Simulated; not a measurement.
Crystals of one space group, with the same sites and like axis ratios (Cmmm), relaxed and computed with an electronic-structure code at the PBEsol level (PAW).

```tsv
crystal	a (Å)	V (Å³/atom)	ΔH_f (eV/atom)	B₀ by P(V) fit (GPa)
Ti2SiB2	3.023	10.57	-0.81	204
Nb2SiB2	?	?	?	?
SiB2Mo2	3.045	10.51	-0.43	272
SiB2W2	3.048	10.62	-0.24	295
```

Question: Complete the blanks.

Answer: 
- Nb2SiB2, a (Å): 3.140
- Nb2SiB2, V (Å³/atom): 11.43
- Nb2SiB2, ΔH_f (eV/atom): -0.57
- Nb2SiB2, B₀ by P(V) fit (GPa): 227

Typed or built starts, not in the databases checked: Ti2SiB2, Cmmm (Si on 2a, Ti on 4j, B on 4i); Nb2SiB2, Cmmm (Si on 2a, Nb on 4j, B on 4i); SiB2Mo2, Cmmm (Si on 2a, Mo on 4j, B on 4i); SiB2W2, Cmmm (Si on 2a, W on 4j, B on 4i). All cells were relaxed under the symmetry of their starts (and spin orders); stability against distortions was not tested throughout. Named crystals with no word on spin ran without spin polarisation. Scalar-relativistic: spin–orbit coupling is off unless named, which matters more the heavier the elements.

Potentials: the earlier of the program's two PAW sets. The files were generated under PBE; for other functionals the program regenerates the frozen cores, and for LDA and PBEsol the local potential too.

Formation energies count from the lowest solids of the elements computed at the same level, not from gases.
